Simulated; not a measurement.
# Barrier of one jump, Cs in K

Computed with DFT PBE, scalar-relativistic, plane waves, PAW. (420 eV cutoff, 2×2×2 k-mesh, shifted by half a step, Gaussian smearing of 0.10 eV, no spin polarisation)

In a supercell of 16 host sites, Cs trades places with a neighbouring K vacancy, moving 3.74 Å between the relaxed ends. Climbing-image nudged elastic band at fixed cell with images 0 (start) to 6 (end), the path measured over all atoms, converged to 0.05 eV/Å; the order of the saddle wasn't checked, and the small cell leaves errors of about a tenth of an eV.

Spin-orbit coupling is left out, which matters for the bands and energies of heavy elements.

Start:

```
CELL_PARAMETERS angstrom
10.56526 0.00000 0.00000
0.00000 10.56526 0.00000
0.00000 0.00000 10.56526
ATOMIC_POSITIONS crystal
Cs 0.02294 0.02294 0.02294
K 0.50088 0.00459 0.00459
K 0.00459 0.50088 0.00459
K 0.00459 0.00459 0.50088
K 0.48724 0.48724 0.00960
K 0.48724 0.00960 0.48724
K 0.74079 0.25674 0.25674
K 0.00960 0.48724 0.48724
K 0.25674 0.74079 0.25674
K 0.25674 0.25674 0.74079
K 0.48870 0.48870 0.48870
K 0.74470 0.74470 0.25593
K 0.74470 0.25593 0.74470
K 0.25593 0.74470 0.74470
K 0.74462 0.74462 0.74462
```

Atom 1 jumps to (2.399, 2.399, 2.399) Å.

(1) Give the energy along the band and the structure at its top.

## Answers

(1)
| image | path (Å) | E − E(0) (eV) | Cs x (Å) | Cs y (Å) | Cs z (Å) | force on Cs (eV/Å) |
| --- | --- | --- | --- | --- | --- | --- |
| 0 | 0.00 | 0.000 | 0.242 | 0.242 | 0.242 | 0.00 |
| 1 | 0.64 | 0.013 | 0.579 | 0.579 | 0.579 | 0.04 |
| 2 | 1.28 | 0.039 | 0.945 | 0.945 | 0.945 | 0.03 |
| 3 | 1.92 | 0.051 | 1.321 | 1.321 | 1.321 | 0.00 |
| 4 | 2.56 | 0.039 | 1.696 | 1.696 | 1.696 | 0.03 |
| 5 | 3.21 | 0.013 | 2.062 | 2.062 | 2.062 | 0.04 |
| 6 | 3.85 | 0.000 | 2.399 | 2.399 | 2.399 | 0.00 |

Barrier 0.05 eV. Image 3:
```
CELL_PARAMETERS angstrom
10.56526 0.00000 0.00000
0.00000 10.56526 0.00000
0.00000 0.00000 10.56526
ATOMIC_POSITIONS crystal
Cs 0.12500 0.12500 0.12500
K 0.51845 0.99496 0.99496
K 0.99496 0.51845 0.99496
K 0.99496 0.99496 0.51845
K 0.49030 0.49030 0.00219
K 0.49030 0.00219 0.49030
K 0.73155 0.25504 0.25504
K 0.00219 0.49030 0.49030
K 0.25504 0.73155 0.25504
K 0.25504 0.25504 0.73155
K 0.49942 0.49942 0.49942
K 0.75970 0.75970 0.24781
K 0.75970 0.24781 0.75970
K 0.24781 0.75970 0.75970
K 0.75058 0.75058 0.75058
```

Cost: 1 run of about 14 core-minutes, on Arm Neoverse V1 (shared hosts).